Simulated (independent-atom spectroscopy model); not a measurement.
X-ray reflectivity of WS₂ / GaN / CdTe / Hf / Al₂O₃

Calculated: specular X-ray reflectivity by Parratt recursion with Névot-Croce roughness and Henke factors; no beam divergence or background; θ is the grazing angle of incidence, not 2θ. Photon energy 8047.8 eV; layers from the top.

```tsv
layer	density (g/cm³)	thickness (nm)	roughness of its top (nm)
WS₂	6.54	3.43	0.85
GaN	5.23	4.68	0.98
CdTe	5.08	7.87	0.44
Hf	11.96	5.05	0.78
Al₂O₃	3.95	substrate	0.65
```

```
θ (°)  log₁₀ R
  0.1    -0.02
 0.15    -0.03
  0.2    -0.04
 0.25    -0.07
  0.3    -0.14
 0.35    -0.86
  0.4    -0.78
 0.45    -0.70
  0.5    -1.30
 0.55    -1.68
  0.6    -1.33
 0.65    -1.52
  0.7    -2.28
 0.75    -2.94
  0.8    -2.31
 0.85    -2.43
  0.9    -3.05
 0.95    -3.74
    1    -3.49
 1.05    -4.06
  1.1    -4.37
 1.15    -3.47
  1.2    -3.40
 1.25    -3.78
  1.3    -4.35
 1.35    -3.89
  1.4    -3.73
 1.45    -3.94
  1.5    -4.46
 1.55    -4.72
  1.6    -4.61
 1.65    -4.87
  1.7    -5.88
 1.75    -5.78
  1.8    -5.31
 1.85    -5.53
  1.9    -6.78
 1.95    -6.06
    2    -5.62
 2.05    -5.65
```

The reflectivity stays below one half from 0.35° on. Away from its ends the grid shows 9 minima deeper than 0.02 in log₁₀ R, and log₁₀ R is -5.6 at 2.05°.
